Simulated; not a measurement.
Input and output of a one-shot G0W0 calculation on MgCdS₂ as one 4-atom ordering (P4/mmm) on the rocksalt lattice (a plane-wave code, G0W0@r2SCAN with 529 empty bands, a screening cutoff of 210 eV and a 4×4×2 mesh). The geometry is the r2SCAN minimum.

Input file:
```yaml
crystal:
  lattice:
    - [3.783014268, 0.0, 0.0]
    - [0.0, 3.783014268, 0.0]
    - [0.0, 0.0, 5.3524469419]
  atoms:
    - { symbol: Mg, position: [0.0, 0.0, 0.0] }
    - { symbol: S, position: [0.0, 0.0, 0.5] }
    - { symbol: Cd, position: [0.5, 0.5, 0.5] }
    - { symbol: S, position: [0.5, 0.5, 0.0] }
kpoints:
  mp_grid: { grid: [4, 4, 2] }
hamiltonian:
  xc: r2scan
scf:
  occupations: { method: fixed }
gw:
  n_empty_bands: 529
  ecut_chi: 210
  qp_bands: [v2, c2]
  qp_kpoints: band_edges
  screening: { model: contour_deformation }
```

Run as `dft run input.yaml --threads 2 --pin off --max-ram 3686MiB --backend cpu --events-out ev --progress --plain --runs-dir out`. Wall time 4.8 min on 2 threads of Arm Neoverse V2 (shared host); peak host memory 1.3 GiB.

Output, abridged:
```
Pseudopotential: Mg, paw, valence charge 10, recommended cutoff 500 eV (meta_gga)
Pseudopotential: S, paw, valence charge 6, recommended cutoff 500 eV (meta_gga)
Pseudopotential: Cd, paw, valence charge 20, recommended cutoff 500 eV (meta_gga)
Functional definition: r2SCAN
Crystal: 4 atoms, lattice volume = 76.600 Å³
Basis set: ecut = 500 eV, 1923 PW (Γ)
Bands: 26, of which v1, the nominal top of the filled ones, is band 21 counted from 1 (20 counted from 0)
Symmetry: 16 space group operations
Space group: P4/mmm (ITA 123)
k-points: 12 of 32
SCF iter   1: HF=-12010.826710 eV  Δρ=7.36e-3  dr2=2.15e-2
preconditioner: auto → Resta (q_TF=auto, 2.468 Å⁻¹)  ε∞=4.2  [insulator: Δε(μ)=0.700 eV  ℏωp=21.6 eV]
SCF iter   2: HF=-12010.879541 eV  Δρ=4.24e-3  dr2=9.16e-3
SCF iter   3: HF=-12010.880836 eV  Δρ=7.87e-4  dr2=3.04e-4
SCF iter   4: HF=-12010.880931 eV  Δρ=1.98e-4  dr2=2.51e-5
SCF iter   5: HF=-12010.880942 eV  Δρ=5.67e-5  dr2=1.89e-6
SCF iter   6: HF=-12010.880943 eV  Δρ=1.66e-5  dr2=2.66e-7
SCF iter   7: HF=-12010.880943 eV  Δρ=3.46e-6  dr2=1.06e-8
SCF 1 converged in 7 iterations: F = -12010.880943 eV  dr2 = 1.06e-8
SCF converged after 7 iterations
Free energy (F): -12010.880943 eV
Fermi energy:    8.272877 eV
--- G₀W₀: contour deformation, 8 samples at zero and on the imaginary axis and 1 off it, 32 q-points, 529 empty bands' worth ---
    ik  band        ε_KS         Σx   Σc(E_QP)       V_xc       Z   E_QP_lin       E_QP  E_QP is
     0    20      7.4712   -18.2719     2.0053   -15.5778  0.7646     6.7738     6.7823  root
     0    21      7.4712   -18.2719     2.0053   -15.5778  0.7646     6.7738     6.7823  root
     0    22      9.4968    -9.4022    -3.9294   -13.3737  0.8041     9.5390     9.5390  root
     0    23     11.2915    -7.5204    -4.0300   -11.4711  0.8042    11.2122    11.2121  root
     1    20      6.8195   -18.3113     2.2606   -15.2525  0.7644     6.0100     6.0213  root
     1    21      6.8195   -18.3113     2.2606   -15.2525  0.7644     6.0100     6.0213  root
     1    22     12.0916   -10.0970    -4.3134   -14.5626  0.7839    12.2443    12.2439  root
     1    23     12.8899    -6.9536    -4.2295   -11.2642  0.7984    12.9711    12.9710  root
     4    20      6.9651   -17.8646     2.1400   -14.9363  0.7657     6.1661     6.1769  root
     4    21      8.1707   -20.9215     2.0473   -18.3021  0.7693     7.5935     7.5986  root
     4    22     13.5047    -6.4046    -4.3523   -10.7753  0.7973    13.5232    13.5232  root
     4    23     13.5060    -7.2641    -4.4727   -11.8926  0.7874    13.6622    13.6618  root
     5    20      8.2070   -21.0085     2.0571   -18.3786  0.7692     7.6290     7.6341  root
     5    21      8.2729   -21.1465     1.9764   -18.5930  0.7708     7.6907     7.6957  root
     5    22     12.3982    -6.3733    -4.0771   -10.3963  0.8062    12.3442    12.3442  root
     5    23     12.4938    -6.0331    -4.0842   -10.0898  0.8073    12.4663    12.4662  root
     7    20      6.9788   -17.8688     2.1756   -14.9349  0.7636     6.2098     6.2205  root
     7    21      8.1523   -20.8656     1.9860   -18.2983  0.7705     7.5660     7.5711  root
     7    22     13.3383    -7.4135    -4.4741   -12.0051  0.7982    13.4562    13.4558  root
     7    23     13.6556    -5.9980    -4.3193   -10.3899  0.8001    13.7282    13.7282  root
    10    20      5.9290   -17.5513     2.4309   -14.3829  0.7495     5.1794     5.1915  root
    10    21      6.0010   -17.5839     2.5653   -14.2463  0.7507     5.2154     5.2287  root
    10    22      9.0033    -9.4612    -3.8527   -13.3845  0.8050     9.0739     9.0739  root
    10    23     10.8504    -6.3069    -3.7930   -10.1512  0.8091    10.9017    10.9017  root
    11    20      5.2688   -18.3532     2.2321   -15.4537  0.7478     4.5900     4.6016  root
    11    21      5.4329   -16.7207     2.5768   -13.3692  0.7459     4.6421     4.6582  root
    11    22     12.3721   -11.5657    -4.2598   -16.0326  0.7672    12.5804    12.5792  root
    11    23     13.1448    -7.4080    -4.1607   -11.7284  0.7939    13.3050    13.3046  root
```

The points are ik 0 = (0, 0, 0) (Γ), ik 1 = (0, 0, -1/2), ik 4 = (0, -1/2, 0), ik 5 = (0, -1/2, -1/2), ik 7 = (1/4, 1/4, -1/2), ik 10 = (-1/2, -1/2, 0), ik 11 = (-1/2, -1/2, -1/2); band 21 is the last filled one.

The quasiparticle gap on this mesh is 1.38 eV (k = (0, -1/2, -1/2) to k = (-1/2, -1/2, 0)), against 0.73 eV from r2SCAN: +0.65 eV. Renormalisation factors Z lie between 0.75 and 0.81. No extrapolation in bands, cutoff or mesh was made for G0W0.

No spin polarisation and no zero-point or thermal motion; the cell was built from a prototype and may be hypothetical.

The runs are scalar-relativistic, without spin-orbit coupling.

For so narrow a gap this mesh doesn't settle the screening, and the bands and cutoff are finite.

With a shallow d shell on the cation, G0W0 converges slowly in bands and cutoff, so these values are in doubt.
